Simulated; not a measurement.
Input:

Input:
```yaml
crystal:
  lattice:
    - [0.0, 1.9150473873, 1.9150473873]
    - [1.9150473873, 0.0, 1.9150473873]
    - [1.9150473873, 1.9150473873, 0.0]
  atoms:
    - { symbol: Rh, position: [0.0, 0.0, 0.0] }
kpoints:
  mp_grid: { grid: [18, 18, 18] }
  band_path:
    path:
      - [[0.0, 0.0, 0.0], [0.5, 0.0, 0.5], [0.625, 0.25, 0.625]]  # Γ-X-U
      - [[0.375, 0.375, 0.75], [0.0, 0.0, 0.0], [0.5, 0.5, 0.5], [0.5, 0.25, 0.75], [0.5, 0.0, 0.5]]  # K-Γ-L-W-X
    npoints: 18
basis: { xc_grid: 2 }
hamiltonian:
  xc: pbe
  pseudopotentials: { paw: { folder: ./paw }, kind: paw }
scf:
  n_extra_bands: 8
  convergence: { dr2_threshold: 0.0000000001 }
  occupations: { method: gaussian, width: 0.1 }
checkpoint: { write: metal.run }
output:
  forces: true
  stress: true
  eigenvalues: true
  cutoff_correction: 700 eV
  dos:
    e_range: [-15.0, 12.0]
    de: 0.05
    nscf_kmesh: { grid: [28, 28, 28] }
    projected: { site_lists: { cell: [Rh] } }
```

Output (shortened):

```
Pseudopotential: Rh, paw, valence charge 17
Functional definition: PBE
Crystal: 1 atoms, lattice volume = 14.047 Å³
Basis set: ecut = 420 eV, 283 PW (Γ), exchange–correlation on 40×40×40 points (8 copies of the dense FFT grid, shifted against one another)
Bands: 17, of which v1, the nominal top of the filled ones, is band 9 counted from 1 (8 counted from 0)
Symmetry: 48 space group operations
Space group: Fm-3m (ITA 225), of the structure as read, at distance tolerance 2.4e-5 Å
k-points: 195 of 5832
SCF iter   1: F=—  HF=-6403.417207 eV  |F-HF|=—  |Δ(HF+E_count)|=         —  Δρ=1.10e-1  dr2=1.60e0  ethr=3.10e-3  ⟨swp⟩=5.1  Hψ=16569  notcnv=0  defer=44
preconditioner: auto → none
SCF iter   2: F=—  HF=-6402.988512 eV  |F-HF|=—  |Δ(HF+E_count)|=   4.29e-1  Δρ=4.35e-2  dr2=1.52e-1  ethr=3.10e-3  ⟨swp⟩=2.7  Hψ=7461  notcnv=0  defer=613
SCF iter   3: F=—  HF=-6402.940650 eV  |F-HF|=—  |Δ(HF+E_count)|=   4.79e-2  Δρ=1.44e-2  dr2=8.68e-3  ethr=8.97e-4  ⟨swp⟩=2.6  Hψ=5428  notcnv=0  defer=613
SCF iter   4: F=—  HF=-6402.939839 eV  |F-HF|=—  |Δ(HF+E_count)|=   8.11e-4  Δρ=9.77e-4  dr2=5.96e-5  ethr=5.11e-5  ⟨swp⟩=1.0  Hψ=2742  notcnv=0  defer=613
SCF iter   5: F=—  HF=-6402.939847 eV  |F-HF|=—  |Δ(HF+E_count)|=   8.25e-6  Δρ=1.18e-4  dr2=6.54e-7  ethr=3.51e-7  ⟨swp⟩=2.1  Hψ=4334  notcnv=0  defer=613
SCF iter   6: F=—  HF=-6402.939847 eV  |F-HF|=—  |Δ(HF+E_count)|=   4.94e-7  Δρ=8.44e-6  dr2=2.55e-9  ethr=3.84e-9  ⟨swp⟩=2.0  Hψ=4652  notcnv=0  defer=613
SCF iter   7: F=-6402.939847 eV  HF=-6402.939847 eV  |F-HF|=2.36e-11  |Δ(HF+E_count)|=  4.06e-10  Δρ=1.65e-6  dr2=7.17e-11  ethr=1.00e-12  ⟨swp⟩=8.9  Hψ=15435  notcnv=0
SCF 1 converged in 7 iterations: F = -6402.939847 eV  dr2 = 7.17e-11
NSCF: frozen V_eff on 110 k-points
NSCF: frozen V_eff on 624 k-points
SCF converged after 7 iterations
Free energy (F): -6402.939847 eV
Harris-Foulkes:  -6402.939847 eV  (|F-HF|=2.36e-11)
Internal energy: -6402.932685 eV  (E = F + TS)
E sigma→0 (E₀):  -6402.936266 eV
Entropy (-TS):   -0.007162 eV (-7.162 meV/atom)
Estimated correction to a cutoff of 700 eV: -0.002065 eV
Fermi energy:    21.810585 eV
--- Per-component energies (eV) ---
  E_band       = -93.893106
  E_kinetic    = 536.714485
  E_local      = -1497.251229  (includes V_loc(G=0)·N_el)
  E_nonlocal   = 298.068023
  E_hartree    = 555.202436
  E_xc         = -201.676418
  E_vxc        = -253.072324  (∫ρ·V_xc dr)
  E_paw        = -3603.204240  (= ΣΔE_a)
  E_vpaw       = -288.756978  (= ΣTr[D̂ρ^β])
  E_aug_tail   = 0.000175  (compensation charges beyond the density's cutoff)
  E_ewald      = -2490.785918
  E_smearing   = -0.007162  (= −TS)
  E_closure    = 0.000000  (closes the sum)
  Σ components = -6402.939847   (vs F -6402.939847, Δ=0.00e0)
  [band-id]    e_kinetic+e_local+e_nonlocal+2·e_hartree+e_vxc+e_vpaw+e_augmentation_tail = -93.892976   (vs E_band -93.893106, Δ=1.31e-4)
--- Forces (eV/Å), atoms counted from 1 ---
  atom   1  Rh     0.00000000     0.00000000     0.00000000
  max |Σ_I F_I| component: 0.0 eV/Å
--- Stress (GPa, compression-positive) ---
        0.000063       0.000000       0.000000
        0.000000       0.000063       0.000000
        0.000000       0.000000       0.000063
  P = ⅓ Tr σ = 0.0001 GPa (0.001 kbar)
--- Band table (eV; the first three rows and the last of 195) ---
  k-point 0: bands = ["-57.0203", "-24.5100", "-24.5100", "-24.5100", "14.0063", "18.8219", "18.8219", "18.8219", "20.8392", "20.8392", "37.6375", "42.8480", "42.8480", "42.8480", "48.6192", "53.3920", "53.3920"]
  k-point 1: bands = ["-57.0173", "-24.5312", "-24.5129", "-24.5129", "14.1280", "18.7688", "18.8695", "18.8695", "20.8130", "20.8130", "37.8080", "42.1928", "43.0207", "43.0207", "49.3218", "52.6414", "53.0048"]
  k-point 2: bands = ["-57.0084", "-24.5918", "-24.5212", "-24.5212", "14.4777", "18.6357", "18.9940", "18.9940", "20.7570", "20.7570", "38.2620", "40.8058", "43.5228", "43.5228", "49.7708", "51.8944", "51.8944"]
  k-point 194: bands = ["-56.8835", "-24.9923", "-24.9244", "-24.7674", "16.8917", "17.6960", "18.5879", "20.7114", "22.7560", "30.5129", "31.9849", "32.8769", "34.2606", "46.4080", "47.6714", "50.7308", "56.3757"]
```

Cost: roughly 19 core-seconds on shared cores.

Symmetry was held in the PBE relaxation. No spin polarisation was allowed. Spin–orbit coupling is left out wherever it is not named.

Potentials: the earlier of the program's two PAW sets.

The program is a plane-wave DFT code.
